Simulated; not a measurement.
Crystals of one structure type (rock salt) and one family of elements, relaxed and computed with PBE (plane waves, PAW); HSE06 gaps on those cells.

```json
[
 {"crystal": "RbI", "gap (eV)": "3.78", "HSE06 gap (eV)": "4.76"},
 {"crystal": "NaBr", "gap (eV)": "4.07", "HSE06 gap (eV)": "5.27"},
 {"crystal": "LiI", "gap (eV)": "4.24", "HSE06 gap (eV)": "5.27"},
 {"crystal": "CsCl", "gap (eV)": "4.84", "HSE06 gap (eV)": "6.08"},
 {"crystal": "RbF", "gap (eV)": "5.51", "HSE06 gap (eV)": "?"}
]
```

Task: Fit a straight line to E_g(HSE06) against E_g and predict the withheld value.

Result: Least squares on the 4 shown rows: E_g(HSE06) = 1.204 × E_g + (0.249), with a scatter of 0.08. For RbF this gives 6.88. The run itself gave 7.41, well above the line. RbF is the only fluoride here and its PBE gap lies beyond the fitted range (3.78 to 4.84 eV), so this is an extrapolation, and the scatter of four rows doesn't bound its error.

Not the usual ambient phase: CsCl, rock salt. All cells were relaxed under the symmetry of their starts (and spin orders); stability against distortions was not tested throughout. Scalar-relativistic: spin–orbit coupling is off unless named, which matters more the heavier the elements.

Potentials: the later of the program's two PAW sets.
